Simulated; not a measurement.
Li with Na: from mixing energies to a miscibility estimate

These are results of DFT PBE+D3(BJ), scalar-relativistic, plane waves, PAW, not measurements. Run with 420 eV cutoff, 14×14×14 k-mesh, Gaussian smearing of 0.10 eV, no spin polarisation.

Reference structure (relaxed):

```yaml
crystal:
  lattice:
    - [0.00000, 2.08848, -2.08848]
    - [4.17697, 0.00000, 0.00000]
    - [-2.08848, -4.17697, -2.08848]
  atoms:
    - { symbol: Li, position: [0.33333, 0.33333, 0.66667] }
    - { symbol: Li, position: [0.66667, 0.66667, 0.33333] }
    - { symbol: Li, position: [0.00000, 0.00000, 0.00000] }
```

Na takes some of the 3 Li sites (atoms counted from 1 above); cell and atoms relax within the symmetry of each ordered start. Mixing energies are taken at zero smearing, per mixed site, over the two end members in this structure (Fm-3m (225); 18.22 and 33.74 Å³/atom), which needn't be the usual structure of either.

At x = 0.333 the lowest cell's proportions lie more than 10 % off the line between the end members, so it may have left the parent structure, and then its Ω doesn't describe the solid solution.

The lowest cell of each fraction:

| x(Na) | sites with Na | ΔH (meV/site) |
| --- | --- | --- |
| 0.333 | 3 | 41.4 |
| 0.667 | 1 2 | 46.8 |

**Question.** Read these as a regular solution, ΔH = Ω x(1 − x). What Ω does each fraction give, and does one Ω describe them?

**Answer.**
```tsv
x(Na)	x(1 − x)	Ω (meV)	ideal entropy (k_B/site)
0.333	0.2222	186	0.637
0.667	0.2222	211	0.637
```

A least-squares fit gives Ω = 199 meV. The values lie close, but as not every cell need have kept the parent structure, that doesn't show that one Ω describes the solid solution.

**Question.** What does that say about mixing at finite temperature?

**Answer.** Ω > 0 means a miscibility gap at low temperature. With ideal entropy the free energy Ωx(1 − x) + k_BT[x ln x + (1 − x) ln(1 − x)] loses its double well at T_c = Ω/2k_B = 1150 K. At 1000 K the spinodal, x(1 − x) = k_BT/2Ω, lies at x = 0.32 and 0.68. The end members differ by 22.8 % in mean lattice spacing, so strain energy is a likely large part of Ω. The estimate takes small ordered cells for a random alloy and leaves out vibrations, short-range order, melting and other structures, so it gives a scale, not a phase diagram.

Cost: 4 runs of about 9.2 core-minutes in all, on Arm Neoverse V2 (shared hosts).